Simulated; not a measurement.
An input:

Input:
```yaml
crystal:
  lattice:
    - [-2.7356612685, 2.7356612685, 5.4619895364]
    - [2.7356612685, -2.7356612685, 5.4619895364]
    - [2.7356612685, 2.7356612685, -5.4619895364]
  atoms:
    - { symbol: Cu, position: [0.0, 0.0, 0.0] }
    - { symbol: Cu, position: [0.75, 0.25, 0.5] }
    - { symbol: Zn, position: [0.25, 0.75, 0.5] }
    - { symbol: Sn, position: [0.5, 0.5, 0.0] }
    - { symbol: S, position: [0.6368131254, 0.62892022, 0.5244984912] }
    - { symbol: S, position: [0.1044217288, 0.1123146342, 0.4755015088] }
    - { symbol: S, position: [0.37107978, 0.8955782712, 0.0078929054] }
    - { symbol: S, position: [0.8876853658, 0.3631868746, 0.9921070946] }
kpoints:
  mp_grid: { grid: [11, 11, 11] }
basis: { xc_grid: 2 }
hamiltonian:
  xc: pbe
  pseudopotentials: { kind: paw }
scf:
  occupations: { method: gaussian, width: 0.05 }
relax:
  f_tol: 0.01
  max_steps: 60
  cell: { stress_tol: 0.008 }
output: { eigenvalues: true }
```

Question: How many symmetry operations and irreducible k-points will the run report?

Answer: 4 operations, 186 of 1331 k-points.

Question: With a cutoff of 420 eV, how many plane waves at Γ?

Answer: 3195.

It took very roughly 17 core-minutes on shared server cores.

Space group I-4. The PBE relaxation kept the symmetry of its start. The run is not spin-polarised. Spin–orbit coupling is left out wherever it is not named.

Potentials: the later of the program's two PAW sets.

The program is a plane-wave DFT code.
